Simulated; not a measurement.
The relaxed structure here is a generated cell of Pd: the first start was made by placing the elements on the sites of a structure type, and the end was not matched to a known phase here, so it may be hypothetical. Known forms of Pd include space group No. 225.

One stationary structure of Pd. Space group P6₃/mmc (No. 194), AFLOW prototype A_hP4_194_ac (A3', as in La). These are r2SCAN (plane waves to 500 eV, PAW, scalar-relativistic) values and carry that method's errors.

```xyz
4
Lattice="2.7543 0.0000 0.0000 -1.3772 2.3853 0.0000 0.0000 0.0000 9.1072" Properties=species:S:1:pos:R:3 pbc="T T T"
Pd     0.0000     0.0000     0.0000
Pd     0.0000     0.0000     4.5536
Pd     0.0000     1.5902     2.2768
Pd     1.3772     0.7951     6.8304
```

For Pd, the volume per atom comes out as 14.96 Å³ and the density is 11.81 g/cm³. The band gap comes out as no gap (metallic) and the density of states at the Fermi level comes out as about 2.4 states/eV/atom (0.05 eV Fermi–Dirac broadening, 19×19×5 k-mesh). The shortest distances comes out as Pd–Pd 2.75 Å and the k-mesh is 19×19×5.

The calculation was run without spin polarisation, so the values are for a non-magnetic state and do not show whether a moment would form.

The run could not lose the symmetry of its start: the end is stationary, and may be a saddle point rather than a minimum.

All atoms sit on sites fixed by symmetry, so only the cell could relax.
